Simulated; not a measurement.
**EuF2, a known structure type with other elements, at an estimated volume**

```xyz
6
Lattice="3.0328 3.0328 0.0000 -3.0328 3.0328 0.0000 0.0000 0.0000 6.0656" Properties=species:S:1:pos:R:3 pbc="T T T"
Eu    0.0000    0.0000    0.0000
Eu    0.0000    3.0328    3.0328
F     1.5164    1.5164    1.5164
F    -1.5164    1.5164    4.5492
F     1.5164    1.5164    4.5492
F    -1.5164    1.5164    1.5164
```

Level: r2SCAN, with U_eff = 3.94 eV on Eu f (all-electron-ortho-atomic projectors), collinear spin; 500 eV; 6×6×4 Γ-centred mesh; fermi-dirac occupations (width 0.0133 eV); the program, fixed geometry.

Magnetic state (reached from a saved solution, and it need not be the lowest): Eu1 down, Eu2 down.

Forces: The forces vanish by the symmetry of the sites.
Stress: The pressure is -7.0 GPa (compression positive), so with the atoms held at these fractions the cell would first shrink.
Moments: Eu1 -6.98, Eu2 -6.98 μB of spin moment in Bader basins; net size 14.00 μB a cell.
Contacts: Eu–F at 2.63 Å: least valence density 0.18 e/Å³ and ELF 0.05 there. F–F at 3.03 Å: least valence density 0.05 e/Å³ and ELF 0.02 there, a closed-shell (ionic or weak) contact. These are pseudo-fields; inside the PAW spheres they differ from the all-electron ones.
Electronic structure: The gap is 1.95 eV, direct at the points sampled.
Band edges: Within 0.7 eV of the edges, the states project mainly on Eu f (99 %) below the gap and on Eu s (78 %) and F s (13 %) above it.
Charges: Bader charges in e: Eu +1.72, F -0.86. In the mean Eu gives up most and F takes most.

Origin: a known structure type with other elements, at an estimated volume, so it need not be a known compound.

Cost: the run behind this (6 atoms in its input) took 1.8 min of wall time on one thread (processor not recorded). The program was a development build.
